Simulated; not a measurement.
MgTl (CsCl type, Pm-3m) at seven volumes, PBE (plane waves, PAW), scaled uniformly. One row is withheld.

```csv
V (Å³/atom),P (GPa)
22.946,3.95
23.702,2.40
24.459,?
25.215,0.00
25.972,-0.91
26.728,-1.66
27.485,-2.27
```

### Question
Fit the shown pressures and predict the withheld one.

### Answer
P = (3/2)B₀(x^(7/2) − x^(5/2))[1 + (3/4)(B′ − 4)(x − 1)] with x = (V₀/V)^(2/3). Least squares on the six rows gives V₀ = 25.215 Å³/atom, B₀ = 32.9 GPa, B′ = 5.13. At V = 24.459, x = 1.0205 and P = 1.08 GPa. The run itself gave 1.09 GPa.

The workflow started from an entry of the Crystallography Open Database (COD). Whether it is the stable phase at ambient conditions was not checked. Symmetry was held in the PBE relaxation; its stability against distortions is not shown here. Spin–orbit coupling is left out wherever it is not named.

Potentials: the later of the program's two PAW sets.
